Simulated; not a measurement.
Ta$_{2}$NS$_{2}$:
```yaml
crystal:
  lattice:
    - [3.30268, 0.00000, 0.00000]
    - [-1.65134, 2.86020, 0.00000]
    - [0.00000, 0.00000, 37.00000]
  atoms:
    - { symbol: S, position: [0.33333, 0.66667, 0.42710] }
    - { symbol: Ta, position: [0.66667, 0.33333, 0.46957] }
    - { symbol: N, position: [0.00000, 0.00000, 0.50000] }
    - { symbol: Ta, position: [0.33333, 0.66667, 0.53043] }
    - { symbol: S, position: [0.66667, 0.33333, 0.57290] }
```
Free-standing layer in the xy plane with vacuum along z and no interaction between images.

Relaxed with r²SCAN+D4. Special points in fractions of this cell's reciprocal vectors: Γ (0.000, 0.000, 0.000); M (0.500, 0.000, 0.000); K (0.333, 0.333, 0.000).

Q: List the band energies nearest the Fermi level at these points for plane-wave PAW r²SCAN+D4 with spin–orbit coupling.

A: In eV from the Fermi level; about four levels below and three above (degenerate sets whole), none deeper than 8.9 eV; points with the same levels are listed once.

| k | below | above |
|---|---|---|
| Γ | -1.34 -1.34 -0.21 -0.21 | 0.69 0.69 1.48 1.48 |
| M | -2.73 -2.73 -2.69 -2.69 | 1.10 1.10 1.49 1.49 |
| K | -0.25 -0.25 -0.17 -0.17 | 0.54 0.54 2.50 2.50 |

Space group P-3m1 (M2XT2 MXene (fcc sites)-type). The layer was typed in or built on a layer type; whether it exists free-standing was not checked. The cell was relaxed with r²SCAN+D4 under the symmetry of its start; its stability against distortions is not shown here. The workflow began spin-polarised and lost its moments.

Potentials: the later of the program's two PAW sets.
